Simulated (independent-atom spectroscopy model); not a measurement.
## X-ray reflectivity of Si₃N₄ / Zr / SrTiO₃

Model calculation of the specular X-ray reflectivity by Parratt recursion with Névot-Croce roughness and Henke factors; no beam divergence or background; θ is the grazing angle of incidence, not 2θ. Photon energy 8047.8 eV; layers from the top.

```csv
layer,density (g/cm³),thickness (nm),roughness of its top (nm)
Si₃N₄,2.95,6.22,0.5
Zr,6,47.6,0.96
SrTiO₃,5.12,substrate,0.22
```

(θ (°), log₁₀ R): (0.070, 0.00), (0.090, -0.01), (0.110, -0.01), (0.130, -0.01), (0.150, -0.01), (0.170, -0.01), (0.190, -0.02), (0.210, -0.02), (0.230, -0.03), (0.250, -0.04), (0.270, -0.05), (0.290, -0.07), (0.310, -0.13), (0.330, -0.34), (0.350, -0.91), (0.370, -1.50), (0.390, -1.83), (0.410, -2.41), (0.430, -3.80), (0.450, -3.80), (0.470, -3.07), (0.490, -2.78), (0.510, -3.01), (0.530, -2.64), (0.550, -2.44), (0.570, -2.58), (0.590, -2.61), (0.610, -2.43), (0.630, -2.46), (0.650, -2.63), (0.670, -2.61), (0.690, -2.52), (0.710, -2.63), (0.730, -2.80), (0.750, -2.76), (0.770, -2.73), (0.790, -2.88), (0.810, -3.07), (0.830, -3.03), (0.850, -3.02), (0.870, -3.23), (0.890, -3.45), (0.910, -3.39), (0.930, -3.40), (0.950, -3.68), (0.970, -3.95), (0.990, -3.81), (1.010, -3.84), (1.030, -4.25), (1.050, -4.45), (1.070, -4.14), (1.090, -4.23), (1.110, -4.72), (1.130, -4.49), (1.150, -4.20), (1.170, -4.34), (1.190, -4.66), (1.210, -4.35), (1.230, -4.17), (1.250, -4.32)

The reflectivity stays below one half from 0.33° on. Away from its ends the grid shows 11 minima deeper than 0.02 in log₁₀ R, and log₁₀ R is -4.3 at 1.25°.
